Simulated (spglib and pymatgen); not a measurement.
An unreduced description of a crystal follows.

```yaml
crystal:
  lattice:
    - [3.36481, 2.78839, -6.34260]
    - [4.17890, 6.60413, -5.49048]
    - [1.23504, 2.29783, 7.24709]
  atoms:
    - { symbol: As, position: [0.05728, 0.77874, 0.55763] }
    - { symbol: As, position: [0.22395, 0.27874, 0.72430] }
    - { symbol: Ga, position: [0.43132, 0.40470, 0.93167] }
    - { symbol: Ga, position: [0.59799, 0.90470, 0.09834] }
```

Q: Determine the space group and list the independent atoms.

A: Hexagonal, point group 6mm, Pearson symbol hP4, wurtzite structure; the primitive cell holds 4 atoms. Sites, in one of the equivalent choices of origin:

Space group P6₃mc (No. 186); a = b = 3.994 Å, c = 6.586 Å, α = β = 90.00°, γ = 120.00°

```csv
atom,site,symmetry,x,y,z
Ga,2b,3m.,0.3333,0.6667,0.0000
As,2b,3m.,0.3333,0.6667,0.3740
```

The structure is the DFT-relaxed one (GGA, GGA+U or r2SCAN) of Materials Project entry mp-8883. By spglib and pymatgen, symprec 0.01 Å.
